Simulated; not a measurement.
HfCo7 in space group P4/mmm (No. 123; Hf on 1d, Co on 1b, Co on 4j, Co on 2e) at seven volumes, plane-wave PAW r²SCAN, shape and atoms relaxed at each. One row is withheld.

```csv
V (Å³/atom),P (GPa)
10.179,28.01
10.515,?
10.850,7.83
11.186,-0.01
11.522,-6.65
11.857,-12.27
12.193,-17.02
```

Problem. Fit the shown pressures and predict the withheld one.

Solution. Third-order Birch–Murnaghan: P = (3/2)B₀(x^(7/2) − x^(5/2))[1 + (3/4)(B′ − 4)(x − 1)] with x = (V₀/V)^(2/3). Least squares on the six rows gives V₀ = 11.185 Å³/atom, B₀ = 239.9 GPa, B′ = 4.53. At V = 10.515, x = 1.0420 and P = 17.05 GPa. The run itself gave 17.09 GPa.

The first step of the workflow began from a Materials Project structure, measured or hypothetical; the Crystallography Open Database copy checked does not list it. Its standing as an ambient phase is unchecked. The r²SCAN relaxation kept the symmetry of its start; its stability against distortions is not shown here. The run is not spin-polarised, though so cobalt-rich a compound is expected to be ferromagnetic: the fitted V₀, B₀ and B′ describe the non-magnetic state, not the likely ground state, and a formation energy from this run can't judge the compound's stability. Spin–orbit coupling is left out wherever it is not named.

Potentials: the later of the program's two PAW sets.
